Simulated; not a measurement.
## Energy landscape of P

32 relaxations of P ended in 13 distinct structures. Method: r2SCAN (plane waves to 500 eV, PAW, scalar-relativistic).

| # | space group | Pearson | type | E − E(lowest) (eV/atom) | V (Å³/atom) | gap (eV, no SOC) | coordination | runs ending here |
|---|---|---|---|---|---|---|---|---|
| 1 | Cmce | oS8 | black phosphorus structure | 0.000 | 20.71 | 0.25 | – | 7 |
| 2 | R-3m | hR2 | AFLOW prototype A_hR2_166_c (A7, as in As) | 0.09 | 16.07 | 0.00 | – | 3 |
| 3 | Pm-3m | cP1 | simple cubic type | 0.16 | 14.46 | 0.00 | P 6 (octahedral) | 7 |
| 4 | P6₃/mmc | hP2 | – | 0.51 | 15.08 | 0.00 | – | 3 |
| 5 | P6/mmm | hP1 | AFLOW prototype A_hP1_191_a (A_f, as in Sn) | 0.57 | 14.67 | 0.00 | – | 1 |
| 6 | P4₃32 | cP8 | – | 0.62 | 21.23 | 0.00 | – | 1 |
| 7 | Fd-3m | cF8 | diamond type | 0.66 | 20.01 | 0.00 | P 4 (tetrahedral) | 1 |
| 8 | P4/mmm | tP4 | – | 0.79 | 21.25 | 0.00 | – | 1 |
| 9 | P6/mmm | hP3 | – | 0.89 | 14.41 | 0.00 | – | 1 |
| 10 | Im-3m | cI2 | bcc (W type) | 0.91 | 14.38 | 0.00 | P 8 (cubic) | 1 |
| 11 | Fm-3m | cF4 | fcc (Cu type) | 1.10 | 14.66 | 0.00 | P 12 (cuboctahedral) | 4 |
| 12 | Pm-3n | cP8 | – | 1.12 | 14.87 | 0.00 | – | 1 |
| 13 | P4₂/mmc | tP4 | – | 1.13 | 23.00 | 0.00 | – | 1 |

Coordination numbers (neighbours up to the widest gap in distance over summed covalent radii, below 1.35; n+m marks a second, longer set). Cmce, oS8, black phosphorus structure is the lowest of the structures calculated here.

```cif
data_P8
_chemical_formula_sum 'P8'
_space_group_name_H-M_alt 'Cmce'
_space_group_IT_number 64
_space_group_name_Hall '-C 2ac 2'
_cell_length_a 3.29964
_cell_length_b 11.02022
_cell_length_c 4.55594
_cell_angle_alpha 90.000
_cell_angle_beta 90.000
_cell_angle_gamma 90.000
loop_
_atom_site_label
_atom_site_type_symbol
_atom_site_symmetry_multiplicity
_atom_site_Wyckoff_symbol
_atom_site_fract_x
_atom_site_fract_y
_atom_site_fract_z
_atom_site_occupancy
P1 P 8 f 0.00000 0.09542 0.08848 1
```
(The calculation used a cell of 4 atoms; values per cell refer to that cell.)

Probably no minimum, since a slightly shaken restart fell lower: P4₃32, cP8 (by 0.62 eV/atom, to Cmce); P6/mmm, hP3 (by 0.68 eV/atom, to P1); Im-3m, cI2, bcc (W type) (by 0.74 eV/atom, to a slightly tetragonal simple cubic cell, P4/mmm with one atom, not the tP4 entry above). 1 run with a doubtful electronic state, a coarser numerical grid, an end not at rest or a source that can't be used is left out. 7 generated cells of layers, chains or molecules, poorly bound without dispersion, are left out. Each run could gain symmetry but not lose that of its start, so entries can be saddle points. From databases, or of a type measured for this composition: Cmce, oS8, black phosphorus structure; the others are generated cells (placed on structure types, drawn at random, substituted or restacked) that were not matched to a known phase here, though phosphorus does take the R-3m (A7), the simple cubic and the simple hexagonal (P6/mmm, hP1) structure under high pressure. Static energies at zero pressure. The runs use different k-meshes, so differences are rounded accordingly. No spin polarisation in the result. Without a van der Waals term the distances between weakly bound units are poorly fixed.
